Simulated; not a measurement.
Problem. ScS (rock salt, Fm-3m) is relaxed with DFT-r²SCAN with PAW potentials. What lattice parameters of the conventional cell result?

Solution. a = 5.209 Å.

Problem. Is it a metal or does it have a gap at this level?

Solution. No gap at this level.

The workflow started from a Materials Project entry (that database holds measured and hypothetical structures alike); the Crystallography Open Database files this formula in space group No. 225, but the cells were not matched. Its standing as an ambient phase is unchecked. The r²SCAN relaxation kept the symmetry of its start; its stability against distortions is not shown here. No spin polarisation was allowed. With an odd number of electrons in the cell and no spin polarisation, the count alone makes it a metal.

Potentials: the later of the program's two PAW sets.
